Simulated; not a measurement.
Input and command of a calculation (plane waves; scalar-relativistic PAW potentials unless the input names others):

```yaml
crystal:
  lattice:
    - [0.0, 4.333044245, 4.333044245]
    - [4.333044245, 0.0, 4.333044245]
    - [4.333044245, 4.333044245, 0.0]
  atoms:
    - { symbol: Sr, position: [0.0, 0.0, 0.0] }
    - { symbol: Sr, position: [0.25, 0.25, 0.25] }
    - { symbol: Hg, position: [0.625, 0.625, 0.625] }
    - { symbol: Hg, position: [0.125, 0.625, 0.625] }
    - { symbol: Hg, position: [0.625, 0.625, 0.125] }
    - { symbol: Hg, position: [0.625, 0.125, 0.625] }
basis:
  ecutwfc: 420
kpoints:
  mp_grid: { grid: [8, 8, 8] }
hamiltonian:
  xc: pbe
scf:
  max_iter: 80
output:
  forces: true
  eigenvalues: true
  stress: true
relax:
  adjacent_minimum: "off"
  f_tol: 0.01
  max_steps: 80
  cell: { stress_tol: 0.05 }
```

```bash
dft run input.yaml --threads 1 --pin off --max-ram 2560MiB --backend cpu --events-out ev --progress --plain --runs-dir out
```

Task: What will the program do with this input?

Result: The program refuses it, because of no occupation method (scf.occupations: {"method": "gaussian", "width": 0.1} → not typed). With the sound run's settings it is accepted.

Abridged log:
```
Error: YAML parse error: `scf.occupations.method` is required: fixed only where the cell keeps a band gap throughout the run, explicit beside scf.occupations.values (under evaluate: without them), else a smearing such as fermi_dirac (scf.occupations.width is optional; its entry in the input reference gives the default)
```